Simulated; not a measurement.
# RaRe₂ (AlB2-type structure)

Computed with an electronic-structure code (plane waves, PAW, 600 eV cutoff): PBEsol, scalar-relativistic, no spin polarisation, 8×8×6 k-mesh, Gaussian smearing of 0.05 eV. The datasets are the program's generated set soft_2.

```yaml
crystal:
  lattice:
    - [4.15388, 0.00000, 0.00000]
    - [-2.07694, 3.59737, 0.00000]
    - [0.00000, 0.00000, 5.54595]
  atoms:
    - { symbol: Ra, position: [0.00000, 0.00000, 0.00000] }
    - { symbol: Re, position: [0.33333, 0.66667, 0.50000] }
    - { symbol: Re, position: [0.66667, 0.33333, 0.50000] }
```

The start was a prototype's sites filled with these elements, not a measured cell.

The cell above was scaled in volume, and shape and atoms were relaxed at each volume within its symmetry. Energies are counted from the cell above.

The cell is relaxed to zero pressure at this level.

| V (Å³/atom) | ΔE (meV/atom) | P (GPa) |
| --- | --- | --- |
| 26.52 | 10.5 | 3.3 |
| 27.07 | 2.3 | 1.5 |
| 27.62 | 0.0 | -0.1 |
| 28.18 | 3.0 | -1.6 |
| 28.73 | ? | ? |

Problem. Fill in the withheld row.

Solution. ΔE (meV/atom): 10.8, P (GPa): -2.9.

Problem. What do the points give for the equilibrium volume, the bulk modulus and its pressure derivative (third-order Birch–Murnaghan)?

Solution. V0 = 27.58 Å³/atom, B0 = 77 GPa, B0′ isn't fixed: the energies give 3.5, and a fit of the pressures differs by over 0.35.

B0·V0 = 77.4 GPa × 27.58 Å³ = 13.33 eV/atom sets the scale: near the minimum ΔE ≈ ½ B0 V0 x², with x = V/V0 − 1, and a pressure of 0.8 GPa squeezes the volume by about 1 %. At the ends of the curve: x = −3.9 % predicts 9.9 meV/atom and the run gives 10.5; x = +4.2 % predicts 11.5 meV/atom and the run gives 10.8. The curve is steeper than the parabola on the compressed side and flatter on the expanded side: the bulk modulus rises with pressure.

Spin–orbit coupling, which matters for such heavy elements, is left out. The run is a metal.

Wall times with 3 atoms in the input, where recorded: PBEsol single point, 8.4 s; PBEsol fixed-volume relaxation (4 runs), 9.6 to 10 s each. They ran on 4 threads (processor not recorded). This isn't a like-for-like benchmark. The program was a development build.
